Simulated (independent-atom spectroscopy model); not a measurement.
k-ratios are calculated against notional pure-element standards by Monte Carlo with 8000 tracks; absorption is included, secondary fluorescence is not, and H to Be give no line.

Problem. At 20 keV and take-off angle 40° a compound of density 7.483 g/cm³ gives the k-ratios Ce Lα 0.385, Cu Kα 0.205, Sn Lα 0.344. It holds only these elements. What is its simplest formula?

Solution. The composition follows by iterating the matrix correction: CeCuSn, with mass fractions Ce 43.5 %, Cu 19.7 %, Sn 36.8 %. The matrix corrections, mass fraction over k-ratio, are Ce 1.13, Cu 0.96, Sn 1.07; the escaping fractions of the generated X-rays are Ce 0.83, Cu 0.92, Sn 0.80.

Run: 0.99 s of CPU time on 1 thread of Intel(R) Xeon(R) Processor @ 2.60GHz (shared host), peak memory 0.87 GiB. The time includes the standards where they had not yet been cached.
